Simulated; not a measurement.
KI:
```
CELL_PARAMETERS angstrom
      0.00000     3.54619     3.54619
      3.54619     0.00000     3.54619
      3.54619     3.54619     0.00000
ATOMIC_POSITIONS crystal
  K  0.00000 0.00000 0.00000
  I  0.50000 0.50000 0.50000
```

Relaxed with r²SCAN.

Problem. Give charges and volumes of the independent atoms from Bader basins, r²SCAN in a plane-wave PAW code.

Solution. 

```csv
atom,Bader charge (e),Bader volume (Å³)
K1,+0.84,23.6
I2,-0.84,65.0
```

Space group Fm-3m (rock salt). Symmetry was held in the r²SCAN relaxation. Spin–orbit coupling is left out wherever it is not named.

Potentials: the later of the program's two PAW sets.
